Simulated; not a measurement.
CaO:
Space group P6₃/mmc (No. 194); a = b = 3.9812 Å, c = 4.7695 Å, α = β = 90.00°, γ = 120.00°

| atom | site | symmetry | x | y | z |
|---|---|---|---|---|---|
| Ca | 2d | -6m2 | 0.6667 | 0.3333 | 0.2500 |
| O | 2c | -6m2 | 0.3333 | 0.6667 | 0.2500 |

Relaxed at zero pressure with DFT-r²SCAN with PAW potentials.

**Question.** The volume is raised by 3 % and shape and atoms relax at that volume. What pressure results, and how do the axes share the change?

**Answer.** -2.6 GPa; a 1.1 %, b 1.1 %, c 0.8 %; the energy rises by 4 meV/atom.

**Question.** The gap sampled on the k-mesh is 3.63 eV before. And after?

**Answer.** 3.52 eV.

**Question.** Give the new structure.

**Answer.** 
Space group P6₃/mmc (No. 194); a = 4.0240 Å, b = 4.0240 Å, c = 4.8088 Å, α = 90.00°, β = 90.00°, γ = 120.00°

```json
[
 {"atom": "Ca", "site": "2d", "symmetry": "-6m2", "x": "0.6667", "y": "0.3333", "z": "0.2500"},
 {"atom": "O", "site": "2c", "symmetry": "-6m2", "x": "0.3333", "y": "0.6667", "z": "0.2500"}
]
```

The phase is kept; no other phase was compared at this pressure.

Space group P6_3/mmc. The workflow started from a Materials Project entry (that database holds measured and hypothetical structures alike); the Crystallography Open Database copy checked does not list it. It is not the phase usual at ambient conditions (space group No. 225). Symmetry was held in the r²SCAN relaxation; of distortions, only those at the zone centre were tested.

Potentials: the later of the program's two PAW sets.
